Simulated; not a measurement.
Data:

YNi$_{2}$P$_{2}$:
```
CELL_PARAMETERS angstrom
     -1.93953     1.93953     4.70615
      1.93953    -1.93953     4.70615
      1.93953     1.93953    -4.70615
ATOMIC_POSITIONS crystal
  P  0.37644 0.37644 0.00000
  P  0.62356 0.62356 0.00000
  Ni 0.75000 0.25000 0.50000
  Ni 0.25000 0.75000 0.50000
  Y  0.00000 0.00000 0.00000
```

This is the PBE-relaxed structure.

Q: All from plane-wave PAW PBE, unless another level is named. Predict the electronic character.

A: metallic (no gap).

Q: And the density of states at the Fermi level?

A: 0.32 states/eV per atom (mean over ±0.08 eV).

Q: Give the formation energy from the elements (no fitted shifts).

A: -1036 meV/atom.

Space group I4/mmm. The workflow started from an entry of the Crystallography Open Database (COD). Its standing as an ambient phase is unchecked. The PBE relaxation kept the symmetry of its start; its stability against distortions is not shown here. The workflow began spin-polarised and lost its moments. The references are the lowest solids computed at this level, not always the standard phases. Spin–orbit coupling is left out wherever it is not named.

Potentials: the later of the program's two PAW sets.
